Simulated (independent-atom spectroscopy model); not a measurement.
**Ion backscattering of BaTbMn₂O₆**

Material: BaTbMn₂O₆, density 6.884 g/cm³ (from a DFT-relaxed cell). Simulated ion backscattering from a thin film (Rutherford cross sections with L'Ecuyer screening, mean atomic weights, no energy loss or resonances); ideal resolution, and atoms about as light as the ion give no peak.

Conditions: 1 MeV ⁴He ions, scattering angle 150°.

```csv
energy (keV),assignment,relative intensity,kinematic factor,cross section (b/sr)
385,O,8.3,0.3848,0.340
762,Mn,29.9,0.7615,3.66
897,Ba,74.6,0.8969,18.2
910,Tb,100.0,0.9103,24.5
```

**Question.** How do the shares of the listed intensity compare with the atomic fractions?

**Answer.** Tb: 47.0 % of the intensity, 10.0 % of the atoms; Ba: 35.0 % of the intensity, 10.0 % of the atoms; Mn: 14.1 % of the intensity, 20.0 % of the atoms; O: 3.9 % of the intensity, 60.0 % of the atoms. The Rutherford cross section grows roughly as Z².
